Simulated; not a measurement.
CuH$_{2}$O$_{2}$ in space group Cmc2_1 (No. 36; Pearson symbol oS20) at seven volumes, PBEsol (plane waves, PAW), shape and atoms relaxed at each. One row is withheld.

```
V (Å³/atom)  P (GPa)  gap on the k-mesh (eV)
-----------  -------  ----------------------
7.488           5.65                    0.24
7.735           3.30                    0.25
7.981           1.44                    0.26
8.228           0.00                    0.27
8.475          -1.11                    0.29
8.722              ?                       ?
8.969          -2.44                    0.31
```

Question: Fit the shown pressures and predict the withheld one.

Answer: P = (3/2)B₀(x^(7/2) − x^(5/2))[1 + (3/4)(B′ − 4)(x − 1)] with x = (V₀/V)^(2/3). Least squares on the six rows gives V₀ = 8.229 Å³/atom, B₀ = 41.2 GPa, B′ = 8.26. At V = 8.722, x = 0.9620 and P = -1.87 GPa. The run itself gave -1.89 GPa.

Question: Do the same for the gap.

Answer: A parabola in y = ln(V/V₀), fitted to the six gaps, is nearly a straight line; at y = 0.0582 it gives 0.30 eV. The run gave 0.30 eV.

The first step of the workflow began from a Materials Project structure, measured or hypothetical; the Crystallography Open Database files this formula in space group No. 36, but the cells were not matched. Whether it is the stable phase at ambient conditions was not checked. Symmetry was held in the PBEsol relaxation. At this level the phase is mechanically unstable. The final state is ferromagnetic, chosen from 5 collinear starts compared on coarse meshes (ties went to the first, and starts can fall back to one state), not a proven ground state. No Hubbard U is applied. A crystal of weakly bound layers computed without a dispersion correction: the cell and the soft elastic constants depend strongly on that.

Potentials: the later of the program's two PAW sets.
